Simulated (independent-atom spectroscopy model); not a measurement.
Simulated: angle-resolved photoelectron peak ratio of a uniform film on a substrate, with effective attenuation lengths from TPP-2M inelastic mean free paths (nominal band gaps) corrected for elastic scattering by the single-scattering albedo, Dirac-Hartree-Slater cross sections, magic-angle geometry in the dipole approximation. Angles are from the surface normal. Film Be (1.8 g/cm³) on Si (2.33 g/cm³), photon energy 1486.7 eV, peaks Be 1s (film) and Si 2s (substrate).

Attenuation lengths: 3.08 nm for the film peak in the film, 3.01 nm for the substrate peak in the film and 2.75 nm in the substrate.

Task: The model is R = R∞·[1 − exp(−d/(L_f cos θ))]/exp(−d/(L_s cos θ)), with L_f and L_s the lengths of the film and substrate peaks in the film, and R∞ = 0.5459 the ratio of the two bulk signals. How thick is the film?

| emission angle (°) | film/substrate ratio |
| --- | --- |
| 0 | 0.211 |
| 10 | 0.215 |
| 20 | 0.227 |
| 30 | 0.251 |
| 40 | 0.291 |
| 45 | 0.322 |
| 50 | 0.363 |
| 55 | 0.422 |

Result: d = 1.0 nm. At normal emission 1 − exp(−d/L_f) = 0.277 and exp(−d/L_s) = 0.717, which gives R ≈ 0.211.
